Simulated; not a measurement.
**Formation energy of BaPtSb-type ThPdGe**

Method: LDA, scalar-relativistic; no spin polarisation; PAW, 420 eV, Γ-centred 8×8×8 mesh, 0.05 eV Gaussian smearing. The datasets are the program's generated set soft_2.

The start was a prototype's sites filled with these elements, not a measured cell.

The structure is hexagonal, space group P-6m2 (No. 187). The conventional cell has a = 4.380 Å, b = 4.380 Å, c = 3.682 Å, α = 90.00°, β = 90.00°, γ = 120.00°. Th (site symmetry -6m2) is surrounded by 6 Pd at 3.13 Å and 6 Ge at 3.13 Å. Around Pd (site symmetry -6m2) lie 3 Ge at 2.53 Å. Around Ge (site symmetry -6m2) lie 3 Pd at 2.53 Å. (Shells end 15 % past the nearest neighbour.)

The elements were computed in their standard states with the same datasets, cutoff and functional (metals past bismuth relaxed, though not below 94.5 % of their measured volumes, the rest of the way estimated from pressure and bulk modulus). Absolute energies hang on the potentials; compare differences alone.

Energy of the relaxed cell (3 atoms, smearing extrapolated to zero): -23935.545 eV. Elements, in eV/atom: Th -12872.385, Pd -6844.587, Ge -4215.720.

Question: What is the formation energy?

Answer: [-23935.545 − (1 × -12872.385 + 1 × -6844.587 + 1 × -4215.720)] / 3 = -0.95 eV/atom, or -92 kJ per mole of atoms.

The value is for 0 K, without zero-point energy. A negative value shows stability against the elements alone, not against other compounds or structures.

For elements this heavy, spin–orbit coupling would shift levels and gaps; it isn't included here.

Wall time of the runs with 3 atoms in the input, where recorded: LDA fixed-volume relaxation (4 runs), 14 to 18 s each; LDA single point, 16 s. They ran on 4 threads (processor not recorded). This isn't a like-for-like benchmark. The program was a development build.
